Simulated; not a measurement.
Sn$_{3}$Pd (hypothetical cell of Cu3Au type, Pm-3m) at seven volumes, r²SCAN in a plane-wave PAW code, scaled uniformly. One row is withheld.

```csv
V (Å³/atom),P (GPa)
20.910,8.54
21.599,5.22
22.288,2.40
22.978,0.00
23.667,?
24.356,-3.70
25.046,-5.09
```

Task: Fit the shown pressures and predict the withheld one.

Result: Third-order Birch–Murnaghan: P = (3/2)B₀(x^(7/2) − x^(5/2))[1 + (3/4)(B′ − 4)(x − 1)] with x = (V₀/V)^(2/3). Least squares on the six rows gives V₀ = 22.982 Å³/atom, B₀ = 72.54 GPa, B′ = 4.67. At V = 23.667, x = 0.9806 and P = -1.99 GPa. The run itself gave -2.02 GPa.

The workflow started from an entry of the Crystallography Open Database (COD), which files this formula under 2 space groups. The entry is named atokite, a mineral that is Pd$_{3}$Sn, so the filed sites have the two elements swapped, and the Sn$_{3}$Pd cell computed here is hypothetical. The r²SCAN relaxation kept the symmetry of its start; its stability against distortions is not shown here. No spin polarisation was allowed. The volume grew by 46 % from the start of the relaxation, since the filed lattice constant belongs to Pd$_{3}$Sn. Spin–orbit coupling is left out wherever it is not named.

Potentials: the later of the program's two PAW sets.
